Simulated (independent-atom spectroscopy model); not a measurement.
## Angle-resolved photoemission from 0.53 nm GaP on SiC

Simulated: angle-resolved photoelectron peak ratio of a uniform film on a substrate, with effective attenuation lengths from TPP-2M inelastic mean free paths (nominal band gaps) corrected for elastic scattering by the single-scattering albedo, Dirac-Hartree-Slater cross sections, magic-angle geometry in the dipole approximation. Angles are from the surface normal. Film GaP (3.9 g/cm³) on SiC (3.21 g/cm³), photon energy 1486.7 eV, peaks Ga 2p3/2 (film) and C 1s (substrate).

Attenuation lengths: 0.874 nm for the film peak in the film, 2.28 nm for the substrate peak in the film and 2.32 nm in the substrate.

The ratio is R = R∞·[1 − exp(−d/(L_f cos θ))]/exp(−d/(L_s cos θ)), with L_f and L_s the first two lengths and R∞ = 3.914 the ratio of the bulk signals, which holds the third.

```
emission angle (°)  film/substrate ratio
                 0                  2.25
                10                  2.28
                20                  2.38
                30                  2.58
                40                  2.90
                45                  3.13
                50                  3.43
                55                  3.83
```
